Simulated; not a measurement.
## Computed properties of Co

Co:
```cif
data_Co4
_chemical_formula_sum 'Co4'
_space_group_name_H-M_alt 'P 1'
_space_group_IT_number 1
_cell_length_a 2.49484
_cell_length_b 2.49484
_cell_length_c 8.08287
_cell_angle_alpha 90.000
_cell_angle_beta 90.000
_cell_angle_gamma 120.000
loop_
_space_group_symop_operation_xyz
  'x, y, z'
loop_
_atom_site_label
_atom_site_type_symbol
_atom_site_fract_x
_atom_site_fract_y
_atom_site_fract_z
_atom_site_occupancy
Co1 Co 0.00000 0.00000 0.00000 1
Co2 Co 0.00000 0.00000 0.50000 1
Co3 Co 0.33333 0.66667 0.25000 1
Co4 Co 0.66667 0.33333 0.75000 1
```
The run started spin-polarised and ended ferromagnetic.

Space group P6_3/mmc (No. 194), dhcp (α-La type); conventional cell a = b = 2.495 Å, c = 8.083 Å, α = β = 90.00°, γ = 120.00°.

Method: DFT-PBE with PAW potentials. Structure relaxed to zero pressure with the same functional. Other levels are named where they apply.

Cell and energy:

```yaml
volume_per_atom: 10.89 Å³
density: 8.98 g/cm³
```

Electronic structure:

```yaml
electronic_character: metallic (no gap)
Density of states at the Fermi level: 0.88 states/eV per atom (mean over ±0.08 eV)
```

Magnetism:

```yaml
magnetic_order: ferromagnetic
net_moment: 1.64 μB per atom
```

Mechanics:

```yaml
Bulk modulus (Birch–Murnaghan fit): 212 GPa
Pressure derivative B′: 4.5
```

The workflow started from a Materials Project entry (that database holds measured and hypothetical structures alike). Its sites differ from those of the usual phase in this space group: another stacking or structure type. The cell was relaxed with PBE under the symmetry of its start; its stability against distortions is not shown here. Spin order of the final state: ferromagnetic, chosen from 5 collinear starts compared on coarse meshes (ties went to the first, and starts can fall back to one state), not a proven ground state. Axis ratios of metals converge slowly with the k-mesh, so a and c are less sure than the volume.

Potentials: the earlier of the program's two PAW sets.
